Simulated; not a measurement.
According to DFT-r²SCAN with PAW potentials, ZrO₂ in the tetragonal phase (P4_2/nmc; Zr on 2a, O on 4d) relaxes to a = 3.601 Å, c = 5.230 Å. Its formation energy from the elements is -3.69 eV/atom, with no fitted shifts.

It is gapped at this level: 4.60 eV (indirect). The valence maximum lies on the M–Γ line, 54 % of the way from M and the conduction minimum at Γ. The screened hybrid HSE06 puts the gap at 5.72 eV. Gap from r²SCAN with spin–orbit coupling: 4.60 eV. Electrons at the band edge weigh 0.63, 0.63, 2.2 mₑ (principal values). The hole mass is 0.71, 2.1, 9.9 mₑ (principal values).

An equation-of-state fit gives a bulk modulus of 179 GPa. Bader charges are Zr +2.70, O -1.35 e.

This is a known high-temperature phase of the composition, computed here at zero pressure and temperature. The r²SCAN relaxation kept the symmetry of its start; its stability against distortions is not shown here. The run is not spin-polarised. The references are the lowest solids computed at this level, not always the standard phases (solids in place of the gases). Scalar-relativistic: spin–orbit coupling is off unless named, which matters more the heavier the elements.

Potentials: the earlier of the program's two PAW sets. The files were generated under PBE; for other functionals the program regenerates the frozen cores, and for LDA and PBEsol the local potential too.
